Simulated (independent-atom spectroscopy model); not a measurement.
## X-ray reflectivity of CeO₂ / Cu / Sn / Ni / InP

Calculated: specular X-ray reflectivity by Parratt recursion with Névot-Croce roughness and Henke factors; no beam divergence or background; θ is the grazing angle of incidence, not 2θ. Photon energy 8047.8 eV; layers from the top.

```csv
layer,density (g/cm³),thickness (nm),roughness of its top (nm)
CeO₂,7.1,2.28,0.27
Cu,8.32,18.3,0.7
Sn,6.37,48.2,0.67
Ni,8.73,39.4,0.7
InP,4.81,substrate,0.79
```

```
θ (°)  log₁₀ R
 0.06    -0.01
 0.07    -0.02
 0.08    -0.02
 0.09    -0.02
  0.1    -0.02
 0.11    -0.03
 0.12    -0.03
 0.13    -0.03
 0.14    -0.03
 0.15    -0.04
 0.16    -0.04
 0.17    -0.04
 0.18    -0.04
 0.19    -0.05
  0.2    -0.05
 0.21    -0.05
 0.22    -0.06
 0.23    -0.06
 0.24    -0.06
 0.25    -0.07
 0.26    -0.07
 0.27    -0.07
 0.28    -0.08
 0.29    -0.08
  0.3    -0.09
 0.31    -0.09
 0.32    -0.10
 0.33    -0.11
 0.34    -0.12
 0.35    -0.13
 0.36    -0.15
 0.37    -0.18
 0.38    -0.23
 0.39    -0.32
  0.4    -0.40
 0.41    -0.62
 0.42    -0.98
 0.43    -1.21
 0.44    -1.40
 0.45    -1.50
```

The reflectivity stays below one half from 0.39° on. Away from its ends the grid shows no minima deeper than 0.02 in log₁₀ R, and log₁₀ R is -1.5 at 0.45°.
